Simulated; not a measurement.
Structure search for AgPtO₃

Computed with DFT PBE, scalar-relativistic, plane waves, PAW. Settings: cutoff 420 eV, Γ-centred meshes spaced at most about 0.3 Å⁻¹, and about 0.25 Å⁻¹ or finer for metals (2π included), Gaussian smearing. No spin polarisation.

Energies over the elements count from the elements' standard structures at the same level (O₂ as a molecule), with no fitted energy shifts.

These are static total energies at zero pressure. Only the structures computed here compete, so a lower one can exist. These runs have no spin–orbit coupling, which can matter for Pt. In Pmmm an odd number of electrons in the primitive cell allows no gap without spin; a larger cell or a magnetic state could open one. A magnetic state wasn't ruled out in cells without spin, among them Cmmm, Pmmm, P6_3/mmc.

Invented guesses were relaxed alike, and ends that match in structure were merged. ΔE counts from the first row. Coordination counts O atoms around Ag and Pt (those within 1.25 times the shortest such distance or 1.15 times the sum of covalent radii; a slash parts the counts of unlike sites).

```tsv
#	reached from	type and space group	atoms	Å³/atom	coordination	ΔE (meV/atom)	gap on mesh (eV)
1	AgBiO3 type (Cmmm)	Cmmm (No. 65)	10	12.5	Ag 4/8, Pt 6	0	0.00
2	random cell	Pmmm (No. 47)	5	12.8	Ag 4, Pt 6	138	0.00
3	CsNiF3 type (P6_3/mmc)	P6_3/mmc (No. 194)	10	18.9	Ag 3, Pt 6	164	0.00
```

The lowest: Space group Cmmm (No. 65), orthorhombic, a = 7.347 Å, b = 10.754 Å, c = 3.156 Å. Ag on its first site is surrounded by 4 O at 2.12 Å; around Ag on its second site lie 4 O at 2.41 Å and 4 O at 2.56 Å; Pt is surrounded by 6 O at 2.03 Å; O on a site of symmetry m has 2 Pt at 2.03 Å, 1 Ag at 2.12 Å, 3 O at 2.56–2.67 Å and 1 Ag at 2.56 Å; O on a site of symmetry m2m is surrounded by 2 Pt at 2.03 Å and 2 Ag at 2.41 Å. Its energy over the elements is −0.35 eV/atom. Whether it is stable depends on the other phases of the system, which aren't compared here. An observed structure of this formula, if there is one, may be missing.

```cif
data_structure
_symmetry_space_group_name_H-M 'P 1'
_symmetry_Int_Tables_number 1
_cell_length_a 6.5122
_cell_length_b 6.5122
_cell_length_c 3.1562
_cell_angle_alpha 90.000
_cell_angle_beta 90.000
_cell_angle_gamma 111.323
_cell_volume 124.69
loop_
_atom_site_label
_atom_site_type_symbol
_atom_site_fract_x
_atom_site_fract_y
_atom_site_fract_z
_atom_site_occupancy
Ag1 Ag 0.00000 0.00000 0.00000 1
Ag2 Ag 0.50000 0.50000 0.00000 1
Pt1 Pt 0.00000 0.50000 0.50000 1
Pt2 Pt 0.50000 0.00000 0.50000 1
O1 O 0.07804 0.34612 0.00000 1
O2 O 0.34612 0.07804 0.00000 1
O3 O 0.33044 0.66956 0.50000 1
O4 O 0.66956 0.33044 0.50000 1
O5 O 0.92196 0.65388 0.00000 1
O6 O 0.65388 0.92196 0.00000 1
```

The second: Space group Pmmm (No. 47), orthorhombic, a = 3.115 Å, b = 3.828 Å, c = 5.360 Å. Ag is surrounded by 4 O at 2.35 Å; Pt has 2 O at 1.91 Å and 4 O at 2.04 Å; around O on a site of symmetry mm2 lie 2 Pt at 2.04 Å and 2 Ag at 2.35 Å; O on a site of symmetry mmm is surrounded by 2 Pt at 1.91 Å. Counting O atoms around Ag and Pt, the first has Ag 4/8, Pt 6 and the second has Ag 4, Pt 6. Cells relaxed within their symmetry can be saddle points. Some types were kept out of the candidates beforehand, so the set may lack a known form.
